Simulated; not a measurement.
AcSn2 in the AlB2-type structure: a workflow

Level of theory: DFT, PBEsol, scalar-relativistic, no spin polarisation; plane waves to 600 eV with PAW datasets, Γ-centred 8×8×8 mesh, 0.05 eV Gaussian smearing. The datasets are the program's generated set soft_2.

The structure was built from a prototype; whether the compound forms in it isn't claimed.

The first cell:

```
Ac Sn
1.0
     4.76469    0.00000    0.00000
    -2.38234    4.12634    0.00000
     0.00000    0.00000    5.15902
Ac Sn
1 2
Direct
  0.00000 0.00000 0.00000
  0.33333 0.66667 0.50000
  0.66667 0.33333 0.50000
```

The first steps of the search for zero pressure:

```tsv
run	level	k-mesh	kind	V (Å³/atom)	P (GPa)	gap on the mesh (eV)
1	PBEsol	6×6×4	fixed cell	33.81	-1.0	metal
2	PBEsol	6×6×4	shape and atoms relaxed, volume fixed	33.81	-3.0	metal
```

Problem. At which volume does PBEsol reach zero pressure?

Solution. 31.36 Å³/atom, about 7.2 % under the start.

The steps that followed:

```tsv
run	level	k-mesh	kind	V (Å³/atom)	P (GPa)	E − E(final) (meV/atom)	gap on the mesh (eV)
3	PBEsol	6×6×4	shape and atoms relaxed, volume fixed	33.14	-2.2	–	metal
4	PBEsol	6×6×4	shape and atoms relaxed, volume fixed	31.49	0.0	–	metal
5	PBEsol	8×8×8	shape and atoms relaxed, volume fixed	31.49	-0.2	0.1	metal
6	PBEsol	8×8×8	shape and atoms relaxed, volume fixed	31.36	0.0	0.0	metal
```

The cell is relaxed to zero pressure at this level.

The final structure (symmetry read at 0.01 Å). The structure is hexagonal, space group P6/mmm (No. 191). The conventional cell has a = 5.026 Å, b = 5.026 Å, c = 4.300 Å, α = 90.00°, β = 90.00°, γ = 120.00°. Ac (site symmetry 6/mmm) is surrounded by 12 Sn at 3.61 Å. Sn (site symmetry -6m2) has 3 Sn at 2.90 Å as nearest neighbours. (Neighbours are counted to 15 % beyond the shortest distance.)

- At the final geometry the gap, band path included, is zero (metallic).
- The equation of state gives B0 = 48 GPa.
- Against the elements' standard states, run alike and uncorrected, the formation energy is -0.56 eV/atom.
- The runs in the table took roughly 4 core-minutes.

**What lies behind the numbers.**

The calculation's cell holds 49 valence electrons, an odd number. Without magnetic order each band takes two, so one stays part-filled and the crystal must be a metal.

Scalar-relativistic only: spin–orbit splittings of the heavy atoms' levels are missing.
